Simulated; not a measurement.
Starting cell, FeS2 (marcasite type, space group Pnnm):

```
FeS2
1.0
    4.36748     0.00000     0.00000
    0.00000     5.33315     0.00000
    0.00000     0.00000     3.34441
Fe S
2 4
Cartesian
  2.18374   2.66657   1.67221
  0.00000   0.00000   0.00000
  3.08858   4.66344   1.67221
  0.90484   3.33628   0.00000
  3.46264   1.99686   0.00000
  1.27890   0.66971   1.67221
```

In this cell atom 3 (S, nearest neighbour Fe at 2.192 Å; its periodic images, 3.3 Å or more away, move with it) is moved by s towards the nearest neighbour, unit vector (-0.413, -0.911, 0.000); all other atoms and the cell stay fixed.

These are PBEsol (plane waves to 420 eV, PAW, scalar-relativistic) values and carry that method's errors. k mesh 6×5×8 (Γ-centred), Fermi-Dirac smearing 0.05 eV. Stress and pressure are positive under compression. Left out: 1 of 11 points, with atoms too close for the PAW data. F∥ is the force on the atom along that direction. F⊥ is the part of the force across the line. FeS2 is run without spin polarisation. FeS2 was relaxed with its symmetry unable to fall. Relaxed FeS2 has the space group of a phase filed in the COD or a table of measured cells, and wasn't matched to it further.

| s (Å) | F∥ (eV/Å) | P (GPa) | |F⊥| (eV/Å) |
|---|---|---|---|
| -0.440 | … | 7.7 | 1.344 |
| -0.352 | 5.408 | 5.3 | 0.904 |
| -0.264 | 4.184 | 3.2 | 0.552 |
| -0.176 | 2.869 | 1.6 | 0.291 |
| -0.088 | 1.485 | 0.5 | 0.113 |
| 0.000 | 0.002 | 0.0 | 0.002 |
| 0.088 | -1.664 | 0.2 | 0.065 |
| 0.176 | -3.656 | 1.4 | 0.110 |
| 0.264 | -6.173 | … | 0.153 |
| 0.352 | -9.472 | 7.0 | 0.206 |

### Question
Some entries are withheld; supply them.

### Answer

- -0.440, F∥ (eV/Å): 6.477
- 0.264, P (GPa): 3.6

(A displaced cell: forces are minus the slopes of the energy, force constants its curvatures, and phonons follow from these.)
